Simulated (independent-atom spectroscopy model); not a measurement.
Simulated ion backscattering from a thin film (Rutherford cross sections with L'Ecuyer screening, mean atomic weights, no energy loss or resonances); ideal resolution, and atoms about as light as the ion give no peak. Conditions: 2.3 MeV ⁴He ions, scattering angle 170°.

Question: Which composition gives this spectrum?

| energy (keV) | relative intensity |
| --- | --- |
| 1721 | 3.4 |
| 2120 | 100.0 |

In this model the signal per atom, relative to the largest, is 0.103 for the peak at 1721, 1.00 for the peak at 2120.

A. MnPt₃
B. Mn₂Pt₃
C. Mn₂Pt
D. Mn₃Pt

Answer: A. Assignments: 1721 Mn, 2120 Pt. Intensity over signal per atom gives Mn 3.4/0.103 ≈ 33, Pt 100.0/1.00 ≈ 100, in the ratio 1 : 3.
